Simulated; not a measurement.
Relaxed hypothetical PdGe (rock salt):

```
CELL_PARAMETERS angstrom
      0.00000     5.12826     5.12826
      2.56413     0.00000     2.56413
      2.56413     2.56413     0.00000
ATOMIC_POSITIONS crystal
  Ge 0.00000 0.00000 0.00000
  Ge 0.50000 0.00000 0.00000
  Pd 0.25000 0.50000 0.50000
  Pd 0.75000 0.50000 0.50000
```

A phonon eigenvector at L = (0.5, 0.0, 0.0) is frozen into this cell: atom i moves by Q times the vector below, so Q is the largest atomic displacement, in Å. The cell is held. It is one choice among 2 degenerate patterns. (q is in reciprocal vectors of the primitive cell; the cell shown is doubled to hold the pattern.)

```csv
atom,x,y,z
Pd3,-0.285,0.520,-0.805
Pd4,0.285,-0.520,0.805
```

Atoms not listed stay in place.

Level of theory: PBEsol (plane waves to 420 eV, PAW, scalar-relativistic). k mesh 8×16×16 (Γ-centred), Fermi-Dirac smearing 0.05 eV. The energy includes the smearing's −TS. With partly filled bands, energies and forces of such displacements shift with the k mesh and the smearing. PdGe is run without spin polarisation. PdGe was placed on the rocksalt prototype; in this space group it isn't among the measured cells at hand, so it is a hypothetical phase, unless it forms under other conditions; the measured ambient cells at hand have space group No. 62. PdGe was relaxed with its symmetry unable to fall. ΔE is measured from the undisplaced structure.

| Q (Å) | ΔE (meV/cell) |
|---|---|
| -0.100 | 34.0 |
| -0.067 | 15.1 |
| -0.033 | 3.8 |
| 0.000 | 0.0 |
| 0.033 | 3.8 |
| 0.067 | 15.1 |
| 0.100 | 34.0 |

### Question
Which DFPT wavenumber at L = (0.5, 0.0, 0.0) belongs to this mode?
A. 65 cm⁻¹
B. 150 cm⁻¹
C. 179 cm⁻¹
D. 93 cm⁻¹

### Answer
D, 93 cm⁻¹. The curvature of the scan gives 93 cm⁻¹

(A displaced cell: forces are minus the slopes of the energy, force constants its curvatures, and phonons follow from these.)
